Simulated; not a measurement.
Starting cell, MoSe$_{2}$ (2H-MoS2 type, space group P6_3/mmc):

```yaml
crystal:
  lattice:
    - [3.30541, 0.00000, 0.00000]
    - [-1.65270, 2.86257, 0.00000]
    - [0.00000, 0.00000, 13.09573]
  atoms:
    - { symbol: Mo, position: [0.33333, 0.66667, 0.25000] }
    - { symbol: Mo, position: [0.66667, 0.33333, 0.75000] }
    - { symbol: Se, position: [0.33333, 0.66667, 0.62344] }
    - { symbol: Se, position: [0.66667, 0.33333, 0.12344] }
    - { symbol: Se, position: [0.66667, 0.33333, 0.37656] }
    - { symbol: Se, position: [0.33333, 0.66667, 0.87656] }
```

In this cell atom 4 (Se, nearest neighbour Mo at 2.528 Å; its periodic images, 3.3 Å or more away, move with it) is moved by s towards the nearest neighbour, unit vector (-0.654, 0.378, 0.656); all other atoms and the cell stay fixed.

All values below come from r2SCAN+rVV10 (plane waves to 500 eV, PAW, scalar-relativistic). k mesh 9×9×2 (Γ-centred), Fermi-Dirac smearing 0.05 eV. The energy includes the smearing's −TS. Left out: 2 of 11 points, with atoms too close for the PAW data. As the smearing reaches across the gap at some points, energies and forces of such displacements shift with the k mesh and the smearing. MoSe2 is run without spin polarisation. MoSe2 was relaxed with its symmetry unable to fall. The zero of ΔE is the undisplaced structure.

The scan covers s from -0.760 to 0.456 Å in 9 points.

Is this a single well or a double well?

A single well with its minimum at or next to zero displacement.

Is the energy the same for displacements of ±0.456 Å, and if not, which side lies higher?

Not even: the positive side lies higher at ±0.456 Å. With its periodic images moving along, the atom's site symmetry in this cell is 3m..

What force acts on the atom along the line at s = -0.760 Å?

2.82 eV/Å.

What is the energy change at s = 0.456 Å?

2071 meV/cell.

What is the force constant k = d²E/ds² of this move at s = 0?

11.7 eV/Å².

(A displaced cell: forces are minus the slopes of the energy, force constants its curvatures, and phonons follow from these.)
